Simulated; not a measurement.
Consider the following.

CaI2:
```yaml
crystal:
  lattice:
    - [4.43298, 0.00000, 0.00000]
    - [-2.21649, 3.83907, 0.00000]
    - [0.00000, 0.00000, 6.92264]
  atoms:
    - { symbol: Ca, position: [0.00000, 0.00000, 0.00000] }
    - { symbol: I, position: [0.33333, 0.66667, 0.25745] }
    - { symbol: I, position: [0.66667, 0.33333, 0.74255] }
```

This is the PBE+D3(BJ)-relaxed structure.

**Question.** All from DFT-PBE+D3(BJ) with PAW potentials, unless another level is named. Give the Hill bulk and shear moduli.

**Answer.** 13.8 and 7.8 GPa.

**Question.** Give the vibrational entropy at 300 K.

**Answer.** 47.8 J/(K·mol of atoms).

**Question.** Next, the highest zone-centre frequency (without LO–TO term)?

**Answer.** 208 cm⁻¹.

Space group P-3m1 (CdI2 type). The first step of the workflow began from a Materials Project structure, measured or hypothetical; the Crystallography Open Database files this formula in space group No. 164, but the cells were not matched. Its standing as an ambient phase is unchecked. Symmetry was held in the PBE+D3(BJ) relaxation; phonons on a q-mesh show no instability. Spin–orbit coupling is left out wherever it is not named.

Potentials: the later of the program's two PAW sets.
